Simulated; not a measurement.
In r²SCAN (plane waves, PAW), P$_{2}$O$_{5}$ in the orthorhombic phase (Pnma; Pearson symbol oP28) relaxes to a = 9.271 Å, b = 4.903 Å, c = 7.223 Å. P on 4c has 4 nearest neighbours from 1.44 Å (tetrahedral); P on 4c has 4 nearest neighbours from 1.45 Å (tetrahedral); O on 4c has 2 nearest neighbours from 1.57 Å (bent). Against the elements it lies at -2.09 eV/atom, with no fitted shifts.

The Kohn–Sham gap is 6.15 eV (smallest direct gap 6.15 eV).

The first step of the workflow began from a Materials Project structure, measured or hypothetical; the Crystallography Open Database files this formula in space group No. 62, but the cells were not matched. Whether it is the stable phase at ambient conditions was not checked. Symmetry was held in the r²SCAN relaxation; its stability against distortions is not shown here. A crystal of weakly bound layers computed without a dispersion correction: the cell and the soft elastic constants depend strongly on that. The references are the lowest solids computed at this level, not always the standard phases (solids in place of the gases).

Potentials: the later of the program's two PAW sets.
